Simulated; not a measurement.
KNbO$_{3}$ (tetragonal-perovskite type, space group P4mm)

```
CELL_PARAMETERS angstrom
      3.99268     0.00000     0.00000
      0.00000     3.99268     0.00000
      0.00000     0.00000     4.22274
ATOMIC_POSITIONS crystal
  Nb 0.50000 0.50000 0.45861
  K  0.00000 0.00000 0.94096
  O  0.50000 0.50000 0.89285
  O  0.50000 0.00000 0.40679
  O  0.00000 0.50000 0.40679
```

In this cell atom 4 (O, nearest neighbour Nb at 2.008 Å; its periodic images, 4.0 Å or more away, move with it) is moved by s along Cartesian [111], unit vector (0.577, 0.577, 0.577); all other atoms and the cell stay fixed.

All values below come from PBE (plane waves to 420 eV, PAW, scalar-relativistic). k mesh 7×7×6 (Γ-centred), Fermi-Dirac smearing 0.05 eV. Energies are smeared free energies. Compression counts positive. F⊥ is the part of the force across the line. KNbO3 is run without spin polarisation. KNbO3 was relaxed with its symmetry unable to fall. This is a high-temperature form of KNbO3. The zero of ΔE is the undisplaced structure.

| s (Å) | |F⊥| (eV/Å) | ΔE (eV/cell) | P (GPa) |
|---|---|---|---|
| -0.200 | 0.256 | 0.1153 | 0.43 |
| -0.160 | 0.190 | [?] | 0.16 |
| -0.120 | 0.137 | 0.0410 | -0.01 |
| -0.080 | 0.091 | 0.0181 | -0.10 |
| -0.040 | 0.047 | 0.0045 | -0.10 |
| 0.000 | 0.001 | 0.0000 | 0.01 |
| 0.040 | 0.057 | 0.0046 | 0.20 |
| 0.080 | 0.131 | 0.0186 | 0.49 |
| 0.120 | 0.229 | [?] | 0.88 |
| 0.160 | 0.356 | 0.0763 | 1.36 |
| 0.200 | 0.518 | 0.1213 | 1.94 |

**Question.** Some entries are withheld; supply them.

**Answer.** 
- -0.160, ΔE (eV/cell): 0.0732
- 0.120, ΔE (eV/cell): 0.0423

(For displaced atoms, the force is minus the slope of the energy, and its curvature is a force constant, which sets phonon frequencies.)
